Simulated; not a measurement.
# Computed properties of ScPt$_{3}$

ScPt$_{3}$:
```
ScPt3
1.0
   -1.97171     1.97171     4.03089
    1.97171    -1.97171     4.03089
    1.97171     1.97171    -4.03089
Pt Sc
3 1
Direct
  0.50000   0.50000   0.00000
  0.75000   0.25000   0.50000
  0.25000   0.75000   0.50000
  0.00000   0.00000   0.00000
```

Space group I4/mmm (No. 139); conventional cell a = b = 3.943 Å, c = 8.062 Å, α = β = γ = 90.00°.

Method: DFT-PBEsol with PAW potentials. Geometry: relaxed at this level of theory. Other levels are named where they apply.

Cell and energy:

- Volume per atom = 15.67 Å³
- Density = 16.70 g/cm³
- Formation energy from the elements (no fitted shifts) = -0.91 eV/atom

Electronic structure:

Electronic character: metallic (no gap)
Density of states at the Fermi level: 1.3 states/eV per atom (mean over ±0.08 eV)
Gap with spin–orbit coupling: none (metallic)

Mechanics:

* **Bulk modulus (Birch–Murnaghan fit)**: 215 GPa
* **Pressure derivative B′**: 5.0

The cell is a constructed one: a structure type filled with these elements; neither database checked (COD, Materials Project) lists it. COD files the formula under space group No. 221. Its standing as an ambient phase is unchecked. The PBEsol relaxation kept the symmetry of its start; its stability against distortions is not shown here. The run is not spin-polarised. Axis ratios of metals converge slowly with the k-mesh, so a and c are less sure than the volume. The references are the lowest solids computed at this level, not always the standard phases. Spin–orbit coupling is left out wherever it is not named.

Potentials: the earlier of the program's two PAW sets. The files were generated under PBE; for other functionals the program regenerates the frozen cores, and for LDA and PBEsol the local potential too.
